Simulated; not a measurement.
MnGe (rock salt), relaxed and computed with several functionals (plane waves, PAW).

```csv
functional,a (Å),ΔH_f (eV/atom),spin order and moments (μB)
PBE,5.062,0.18,ferromagnetic; net 1.49 per atom; largest site about 3.3
r²SCAN,5.102,0.04,ferromagnetic; net 1.58 per atom; largest site about 3.7
PBEsol,4.967,0.24,ferromagnetic; net 1.44 per atom; largest site about 3.1
```

Spin orders computed, not proven ground states: MnGe, rock salt with PBE ferromagnetic; MnGe, rock salt with r²SCAN ferromagnetic; MnGe, rock salt with PBEsol ferromagnetic. Constructed cells (a structure type filled with these elements, in neither database checked): MnGe, rock salt. Unstable against the elements with all three functionals, with r²SCAN only slightly. All cells were relaxed under the symmetry of their starts (and spin orders); stability against distortions was not tested throughout. Scalar-relativistic: spin–orbit coupling is off unless named, which matters more the heavier the elements.

Potentials: the later of the program's two PAW sets.

The program is a plane-wave DFT code.

Formation energies count from the lowest solids of the elements computed at the same level, not from gases.

The manganese reference with PBE is α-Mn. With r²SCAN it is an antiferromagnetic Cmcm phase instead (plain r²SCAN puts it about 0.13 eV/atom below the α-Mn state found).
